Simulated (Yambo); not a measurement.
```
WS2
1.0
    3.15639     0.00000     0.00000
   -1.57820     2.73352     0.00000
    0.00000     0.00000    28.20000
S W
4 2
Direct
  0.33333   0.66667   0.83630
  0.33333   0.66667   0.94805
  0.66667   0.33333   0.05195
  0.66667   0.33333   0.16370
  0.66667   0.33333   0.89221
  0.33333   0.66667   0.10779
```

Response from Yambo on norm-conserving PBE (Quantum ESPRESSO, 74 Ry, without SOC) bands: 18×18×1 mesh, 71 bands, 2 Ry local-field block, 0.2 eV broadening.

Question: Give the static in-plane polarisability without and with local fields.

Answer: 
```
field along  α(0), independent particles (Å)  α(0), RPA with local fields (Å)  screening length 2πα (Å)
-----------  -------------------------------  -------------------------------  ------------------------
x                                       13.1                             12.5                      78.4
```
Electronic (clamped-ion) response only. Spin-orbit coupling, left out here, changes gap and response of such heavy elements. Convergence of the RPA response with its 18×18×1 mesh was not tested.

Geometry relaxed with PBE+D3(BJ).
